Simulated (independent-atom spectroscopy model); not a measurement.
# Ba₆Lu₂W₃O₁₈: neutron scattering length density

Material: Ba₆Lu₂W₃O₁₈, density 7.617 g/cm³ (from a DFT-relaxed cell). Calculated from tabulated bound coherent scattering lengths (real part) and cross sections, with absorption scaled as 1/v; nuclear scattering only. The compound holds a resonant absorber, so the scattering length and the 1/v rule are uncertain.

Wavelength 4.75 Å.

| Quantity | Value |
| --- | --- |
| Scattering length density | 3.73 × 10⁻⁶ Å⁻² |
| Critical q | 0.0137 Å⁻¹ |
| Absorption coefficient | 1.26 cm⁻¹ |
| Incoherent coefficient | 0.0164 cm⁻¹ |
| N × coherent cross section (no crystal structure) | 0.268 cm⁻¹ |
| 1/e length, absorption and incoherent | 7.83 mm |
| X-ray scattering length density at Cu Kα (rₑNΣf₁, Henke) | 52.0 × 10⁻⁶ Å⁻² |
